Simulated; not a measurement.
C$_{8}$H$_{4}$CoN$_{6}$Ni:
```xyz
20
Lattice="6.8834 0.0000 0.0000 0.0000 6.9023 0.0000 0.0000 0.0000 7.2419" Properties=species:S:1:pos:R:3 pbc="T T T"
Co     0.0000     0.0000     0.0000
Ni     3.4417     3.4512     0.0000
N      5.5628     5.5767     0.0000
C      4.7376     4.7511     0.0000
N      1.3206     5.5767     0.0000
C      2.1458     4.7511     0.0000
N      5.5628     1.3256     0.0000
C      4.7376     2.1512     0.0000
N      1.3206     1.3256     0.0000
C      2.1458     2.1512     0.0000
N      0.0000     0.0000     2.2312
N      0.0000     0.0000     5.0107
C      0.0000     5.7573     2.9251
H      0.0000     4.8332     2.3464
C      0.0000     1.1450     2.9251
H      0.0000     2.0691     2.3464
C      0.0000     5.7573     4.3168
H      0.0000     4.8332     4.8955
C      0.0000     1.1450     4.3168
H      0.0000     2.0691     4.8955
```
The run is spin-polarised; directions of the spins, atom by atom: ↑ 0 0 0 0 0 0 0 0 0 0 0 0 0 0 0 0 0 0 0.

Relaxed with PBE+D3(BJ). Special points in fractions of this cell's reciprocal vectors: Γ (0.000, 0.000, 0.000); X (0.500, 0.000, 0.000); S (0.500, 0.500, 0.000); Y (0.000, 0.500, 0.000); Z (0.000, 0.000, 0.500); U (0.500, 0.000, 0.500); R (0.500, 0.500, 0.500); T (0.000, 0.500, 0.500).

List the band energies nearest the valence-band maximum at these points for plane-wave PAW PBE+D3(BJ).

In eV from the valence-band maximum; about four levels below and three above (degenerate sets whole), none deeper than 8.9 eV; points with the same levels are listed once.

```tsv
k	below	above
Γ ↑	-1.45 -1.05 -1.03 -0.07	0.80 0.95 1.67
X ↑	-1.46 -1.45 -1.25 -0.05	0.92 1.30 2.09
S ↑	-1.43 -1.05 -1.03 -0.04	1.01 1.23 1.95
Y ↑	-1.48 -1.45 -1.25 0.00	1.02 1.31 2.06
Z ↑	-1.46 -1.45 -1.12 -1.03 -0.17	0.80 1.06 1.52
U ↑	-1.57 -1.45 -1.25 -0.15	1.01 1.26 2.05
R ↑	-1.43 -1.12 -1.04 -0.21	1.12 1.19 1.93
T ↑	-1.48 -1.44 -1.36 -0.15	1.13 1.26 2.01
Γ ↓	-1.46 -1.03 -0.69 -0.69	1.00 1.27 1.64
X ↓	-1.46 -1.06 -1.05 -0.84	0.97 1.66 1.93
S ↓	-1.46 -0.91 -0.69 -0.68	1.06 1.64 1.86
Y ↓	-1.45 -1.10 -1.06 -0.82	1.07 1.74 1.93
Z ↓	-1.46 -1.03 -0.79 -0.69	1.14 1.27 1.53
U ↓	-1.45 -1.23 -1.06 -0.84	1.10 1.76 1.78
R ↓	-1.46 -0.91 -0.79 -0.69	1.20 1.62 1.72
T ↓	-1.45 -1.10 -1.06 -0.96	1.21 1.77 1.77
```

Space group Pmmm. The cell is a constructed one: a structure type filled with these elements; neither database checked (COD, Materials Project) lists it. Whether it is the stable phase at ambient conditions was not checked. Symmetry was held in the PBE+D3(BJ) relaxation; whether a distortion lowers the energy is not shown. The final state is ferromagnetic, the only order run, with low-spin Co (1 μB per cell), although the run was started with three unpaired electrons on Co. Co(II) bound to six such N atoms is usually high-spin; no high-spin state is compared here, so this is not a proven ground state. No Hubbard U is applied.

Potentials: the later of the program's two PAW sets.
